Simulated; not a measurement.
Calculated 99Ru nuclear quadrupole resonance for Y₁₀Al₃Ru

Cell: a measured structure from the Crystallography Open Database (COD), its atoms then relaxed with PBE in this cell.

```cif
data_Y10Al3Ru
_symmetry_space_group_name_H-M 'P6_3/mmc'
_symmetry_Int_Tables_number 194
_cell_length_a 9.5888
_cell_length_b 9.5888
_cell_length_c 9.5942
_cell_angle_alpha 90.000
_cell_angle_beta 90.000
_cell_angle_gamma 120.000
loop_
_atom_site_label
_atom_site_type_symbol
_atom_site_symmetry_multiplicity
_atom_site_Wyckoff_symbol
_atom_site_fract_x
_atom_site_fract_y
_atom_site_fract_z
Y1 Y 12 k 0.2075 0.4149 0.0595
Y13 Y 6 h 0.5405 0.0810 0.2500
Y19 Y 2 a 0.0000 0.0000 0.0000
Al Al 6 h 0.2257 0.1128 0.2500
Ru Ru 2 c 0.3333 0.6667 0.2500
```

One atom of each set is listed.

The numbers come from a DFT calculation (PBE, plane waves and PAW, scalar-relativistic, 420 eV cutoff, Γ-centred 4×4×4 k-points, Fermi–Dirac smearing 0.05 eV).

99Ru: I = 5/2, Q = 79.00 mb (year-2017 value). Static lattice, zero field.

Problem. Predict the zero-field 99Ru lines of each site.

Solution. For I = 5/2 and η = 0 the lines are 3|C_Q|/20 and twice that; η pulls their ratio below 2.

| site | atoms | V_zz (10²¹ V/m²) | C_Q (MHz) | η | line frequencies (MHz) |
| --- | --- | --- | --- | --- | --- |
| Ru | 2 | 7.94 | 15.2 | 0.00 | 2.28, 4.55 |

Problem. And for 101Ru (I = 5/2, Q = 457.0 mb) on Ru?

Solution. C_Q scales with Q to 87.8 MHz, with lines at 13.2, 26.3 MHz.

An axis of threefold or higher order runs through Ru, so V_zz lies along it and η is zero.

The run finds no gap above 0.1 eV (a metal, or nearly one), so the gradients can move by 10 % or more with the k-mesh. Without spin–orbit coupling (the program notes it for Ru and Y) the gradients can shift by some per cent, and by up to a factor of two, as the program warns. With these PAW files V_zz is typically within 2 to 3 % of all-electron values, but misses above 10 % occur on Ru.

Cost: the run behind this (28 atoms in its input) took 2.9 min of wall time on 2 threads of Arm Neoverse V1, with a peak memory of 2.5 GiB. The command was `dft run input.yaml --threads 2 --pin off --max-ram 5120MiB --backend cpu --events-out ev --progress --plain --runs-dir out`. The host was shared, and the program was a development build.
